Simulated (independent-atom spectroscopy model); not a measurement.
# X-ray reflectivity of Ti / La₂O₃ / Ru / GaN

Simulated: specular X-ray reflectivity by Parratt recursion with Névot-Croce roughness and Henke factors; no beam divergence or background; θ is the grazing angle of incidence, not 2θ. Photon energy 17479.3 eV; layers from the top.

```
layer  density (g/cm³)  thickness (nm)  roughness of its top (nm)
   Ti             4.06            10.2                       0.24
La₂O₃             6.05            36.6                       0.91
   Ru            12.34            11.2                       0.22
  GaN             6.15       substrate                       0.87
```

```
θ (°)  log₁₀ R
 0.06    -0.01
 0.07    -0.01
 0.08    -0.01
 0.09    -0.02
  0.1    -0.02
 0.11    -0.03
 0.12    -0.03
 0.13    -0.05
 0.14    -0.10
 0.15    -0.36
 0.16    -0.80
 0.17    -0.71
 0.18    -0.52
 0.19    -0.60
  0.2    -0.37
 0.21    -0.66
 0.22    -0.59
 0.23    -0.57
 0.24    -1.17
 0.25    -1.22
 0.26    -1.25
 0.27    -2.12
 0.28    -2.92
 0.29    -3.07
  0.3    -1.97
 0.31    -1.88
 0.32    -2.31
 0.33    -1.93
 0.34    -1.80
 0.35    -2.24
 0.36    -2.34
 0.37    -2.01
 0.38    -2.26
 0.39    -3.54
  0.4    -2.91
 0.41    -2.61
 0.42    -2.71
 0.43    -2.98
 0.44    -4.34
 0.45    -3.08
 0.46    -2.59
 0.47    -2.73
 0.48    -3.46
 0.49    -2.90
  0.5    -2.65
 0.51    -2.95
 0.52    -3.59
 0.53    -3.03
 0.54    -2.94
 0.55    -3.41
```

The reflectivity stays below one half from 0.15° on. Away from its ends the grid shows 10 minima deeper than 0.02 in log₁₀ R, and log₁₀ R is -3.4 at 0.55°. Above the critical angle this step would barely resolve the fastest fringes.
